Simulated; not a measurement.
Before relaxation, N over the place (2/3, 1/3) of the surface cell, counted from the highest slab atom, its height relaxed (Ag, Fm-3m (No. 225), (1 1 1) face):

```
CELL_PARAMETERS angstrom
2.86690 0.00000 0.00000
-1.43345 2.48281 0.00000
0.00000 0.00000 26.02245
ATOMIC_POSITIONS crystal
Ag 0.66667 0.33333 0.32664
Ag 0.33333 0.66667 0.41659
Ag 0.00000 0.00000 0.50517
Ag 0.66667 0.33333 0.59422
N 0.33333 0.66667 0.64802
```

Method: DFT PBEsol, scalar-relativistic, plane waves, PAW. Settings: cutoff 420 eV, Γ-centred mesh 12×12×1 on the computed 5-atom cell, Gaussian smearing of 0.10 eV; no spin polarisation. A dipole correction removes the field between periodic images along c.

Atoms 1, 2, 3, 4 (counted from 1) are held. Atom 5 may move along c only. The cell is fixed. Force threshold 0.02 eV/Å.

| step | E − E_final (eV) | largest force (eV/Å) |
| --- | --- | --- |
| 1 | 0.088 | 0.970 |
| 2 | 0.034 | 0.649 |
| 3 | 0.000 | 0.009 |
| 4 | 0.000 | 0.009 |

Q: What is the final structure?

A:
```yaml
crystal:
  lattice:
    - [2.86690, 0.00000, 0.00000]
    - [-1.43345, 2.48281, 0.00000]
    - [0.00000, 0.00000, 26.02245]
  atoms:
    - { symbol: Ag, position: [0.66667, 0.33333, 0.32664] }
    - { symbol: Ag, position: [0.33333, 0.66667, 0.41659] }
    - { symbol: Ag, position: [0.00000, 0.00000, 0.50517] }
    - { symbol: Ag, position: [0.66667, 0.33333, 0.59422] }
    - { symbol: N, position: [0.33333, 0.66667, 0.64161] }
```

The end is the local minimum or symmetric point that this start leads to.

Spin polarisation was left out, and a magnetic state may lie lower.

Cost: 1 run of about 0.78 core-minutes, on Intel Xeon Platinum 8488C (Sapphire Rapids) (shared hosts).